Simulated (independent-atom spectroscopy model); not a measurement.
Simulated: angle-resolved photoelectron peak ratio of a uniform film on a substrate, with effective attenuation lengths from TPP-2M inelastic mean free paths (nominal band gaps) corrected for elastic scattering by the single-scattering albedo, Dirac-Hartree-Slater cross sections, magic-angle geometry in the dipole approximation. Angles are from the surface normal. Film GaN (5.58 g/cm³) on Al₂O₃ (3.95 g/cm³), photon energy 1486.7 eV, peaks Ga 2p3/2 (film) and O 1s (substrate).

Attenuation lengths: 0.741 nm for the film peak in the film, 1.57 nm for the substrate peak in the film and 2.06 nm in the substrate.

Question: The model is R = R∞·[1 − exp(−d/(L_f cos θ))]/exp(−d/(L_s cos θ)), with L_f and L_s the lengths of the film and substrate peaks in the film, and R∞ = 1.511 the ratio of the two bulk signals. How thick is the film?

| emission angle (°) | film/substrate ratio |
| --- | --- |
| 0 | 1.19 |
| 10 | 1.20 |
| 20 | 1.26 |
| 30 | 1.38 |
| 40 | 1.57 |
| 45 | 1.70 |
| 50 | 1.89 |
| 55 | 2.14 |

Answer: d = 0.58 nm. At normal emission 1 − exp(−d/L_f) = 0.543 and exp(−d/L_s) = 0.691, which gives R ≈ 1.19.
